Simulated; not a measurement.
Here is an unrelaxed guess for W2O5.

```
CELL_PARAMETERS angstrom
4.76443 0.00000 0.00000
-2.38222 4.12612 0.00000
0.00000 0.00000 6.35443
ATOMIC_POSITIONS crystal
W 0.33333 0.66667 0.46591
W 0.66667 0.33333 0.46591
O 0.50000 0.00000 0.36444
O 0.00000 0.50000 0.36444
O 0.50000 0.50000 0.36444
O 0.00000 0.00000 0.33350
O 0.00000 0.00000 0.12231
```

These are results of DFT PBE, scalar-relativistic, plane waves, PAW, not measurements. Settings: cutoff 420 eV, Γ-centred mesh 6×6×4 on the computed 7-atom cell, Gaussian smearing of 0.10 eV; collinear spin from starting moments 0.0 0.0 0.0 0.0 0.0 0.0 0.0 μB.

Energies over the elements count from the elements' standard structures at the same level (O₂ as a molecule), with no fitted energy shifts.

Q: Estimate its pressure, forces and energy as it stands.

A: The pressure is 113.2 GPa (the mean over three directions, positive in compression), the largest force is 30.44 eV/Å, and the energy is +2.95 eV/atom against the elements. 

Q: How much does it gain on relaxing, and where does it end?

A: Relaxing gains about 3.4 eV/atom (the start's value is from the coarse mesh, so the gain is rough) in 57 ionic steps and ends at −0.42 eV/atom on the finer mesh. The symmetry stays P6mm (No. 183). The volume per atom shrinks by 43.7 %, from 17.8 to 10.0 Å³. The shortest distance goes from 1.34 Å (O–O) to 1.24 Å (O–O). The end holds O–O pairs (shortest 1.24 Å, as in O₂). The ratio c/a of the conventional cell changes by a factor of 0.50. Conventional cell: a = 4.954 Å, c = 3.307 Å. W is surrounded by 3 O at 2.03 Å, 3 O at 2.35 Å and 3 W at 2.86 Å; O on a site of symmetry 2mm is surrounded by 2 W at 2.03 Å, 2 W at 2.35 Å and 8 O at 2.48–2.63 Å; around O on a site of symmetry 6mm lie 1 O at 1.24 Å, 1 O at 2.07 Å and 6 O at 2.63 Å; 1 more site not described.

The last run used collinear spin, a 12×12×12 mesh for its 7-atom cell and Gaussian smearing of 0.10 eV. Spin–orbit coupling, which can matter for W, is left out. Another magnetic order may lie lower. The relaxation can't lower the symmetry of the start. Symmetry constrained the relaxation, so the result can be a saddle point.

Wall time of the runs with 7 atoms in the input, where recorded: PBE single point, 73 s; PBE cell relaxation (3 runs), 4.1 to 44 min each. They ran on one thread of Arm Neoverse N1. Launch command: `dft run input.yaml --threads 1 --pin off --max-ram 2560MiB --backend cpu --events-out ev --progress --plain --runs-dir out`. Each time covers all that its run computed. The hosts were shared, so the times are rough. The program was a development build.
